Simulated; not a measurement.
**Y2In: checking dH/dP = V**

Method: DFT PBEsol, scalar-relativistic, plane waves, PAW. (420 eV cutoff, 12×12×6 k-mesh, Gaussian smearing of 0.10 eV, no spin polarisation)

Starting point, cell and atoms relaxed:

```
CELL_PARAMETERS angstrom
5.32732 0.00000 0.00000
-2.66366 4.61360 0.00000
0.00000 0.00000 6.65270
ATOMIC_POSITIONS crystal
Y 0.33333 0.66667 0.75000
Y 0.66667 0.33333 0.25000
Y 0.00000 0.00000 0.00000
Y 0.00000 0.00000 0.50000
In 0.33333 0.66667 0.25000
In 0.66667 0.33333 0.75000
```

Cell and atoms were relaxed at each target pressure within the start's symmetry (P6_3/mmc), at zero temperature; other phases can be more stable under pressure. H = E + PV with P the target; E is the free energy at the smearing used, whose derivative the pressure is, per atom and counted from zero pressure.

```csv
P (GPa),V (Å³/atom),E − E0 (meV),H − H0 (meV)
0,27.252,0.0,0.0
3,26.010,11.1,498.1
8,24.383,65.6,1283.1
15,22.709,183.8,2309.9
30,20.265,518.5,4313.1
60,17.374,1303.6,7810.1
```

Question: Thermodynamics gives dH/dP = V along a relaxed path. Integrate V over P by the trapezoid rule and compare with the computed enthalpies.

Answer: With 1 eV/Å³ = 160.22 GPa, each step adds the mean volume times ΔP / 160.22:
```tsv
P (GPa)	∫V dP (meV)	H − H0 (meV)	difference (meV)
3	498.6	498.1	0.5
8	1285.0	1283.1	1.8
15	2313.7	2309.9	3.8
30	4325.4	4313.1	12.3
60	7849.3	7810.1	39.1
```

V(P) curves upward, so the trapezoid rule runs high; integrating a smooth curve through the same points (P as a polynomial of degree 4 in ln V) puts that excess at about 38.3 meV at 60 GPa, against the 39.1 meV found.

Question: At 60 GPa, how much of the enthalpy change is stored energy and how much is the PV term?

Answer: E rises by 1304 meV/atom and PV is 60 × 17.374 / 160.22 = 6507 meV/atom, so PV makes 83 % of ΔH. So between rival structures at high pressure a small difference in volume can outweigh the difference in energy: 1 % of this volume is worth 65.1 meV/atom at this pressure.

Question: What bulk modulus do the lowest pressures give, and how is the compression shared among the axes?

Answer: From the pressures that the runs reached, -3.02 GPa (28.881 Å³) and 2.98 GPa (26.010 Å³), B = −ΔP/Δln V = 6.00 / 0.1047 = 57 GPa, a mean over that range. The linear compressibilities −Δln(length)/ΔP are 5.28 along a, 5.28 along b, 6.88 along c (in TPa⁻¹). With fixed angles they add up to 1/B: 17.44 against 17.44. Softest: c, at 39 % of the volume change per axis.

Time and hardware: 7 of the runs behind this (inputs of 6 atoms) took 1.8 to 3 min of wall time each (median 2 min), on one thread of Arm Neoverse V1. Of these: PBEsol cell relaxation, 3 min. Launch command: `dft run input.yaml --threads 1 --pin off --max-ram 2560MiB --backend cpu --events-out ev --progress --plain --runs-dir out`. The hosts were shared, so the times are rough. The program was a development build.
